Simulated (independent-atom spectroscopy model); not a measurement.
**X-ray reflectivity of C / ZnSe / TiO₂ / TiSi₂ / Si**

Calculated: specular X-ray reflectivity by Parratt recursion with Névot-Croce roughness and Henke factors; no beam divergence or background; θ is the grazing angle of incidence, not 2θ. Photon energy 17479.3 eV; layers from the top.

```
layer  density (g/cm³)  thickness (nm)  roughness of its top (nm)
    C             1.89            37.1                       0.85
 ZnSe             5.17            3.87                       0.34
 TiO₂              4.2            2.03                       0.39
TiSi₂              3.5            7.51                       0.67
   Si             2.33       substrate                        0.2
```

(θ (°), log₁₀ R): (0.060, 0.00), (0.070, 0.00), (0.080, 0.00), (0.090, 0.00), (0.100, -0.05), (0.110, -0.10), (0.120, -0.21), (0.130, -0.60), (0.140, -0.54), (0.150, -0.67), (0.160, -1.20), (0.170, -1.75), (0.180, -1.53), (0.190, -1.51), (0.200, -1.69), (0.210, -2.10), (0.220, -2.27), (0.230, -1.84), (0.240, -1.71), (0.250, -1.90), (0.260, -2.32), (0.270, -2.33), (0.280, -2.14), (0.290, -2.23), (0.300, -2.64), (0.310, -3.41), (0.320, -3.36), (0.330, -3.06), (0.340, -2.96), (0.350, -3.00), (0.360, -3.27), (0.370, -3.59), (0.380, -3.19), (0.390, -2.93), (0.400, -2.97), (0.410, -3.29), (0.420, -3.65), (0.430, -3.47), (0.440, -3.38), (0.450, -3.56), (0.460, -4.01), (0.470, -4.73), (0.480, -4.78), (0.490, -4.09), (0.500, -3.75), (0.510, -3.68), (0.520, -3.84), (0.530, -4.01), (0.540, -3.83), (0.550, -3.69)

The reflectivity stays below one half from 0.13° on. Away from its ends the grid shows 9 minima deeper than 0.02 in log₁₀ R, and log₁₀ R is -3.7 at 0.55°.
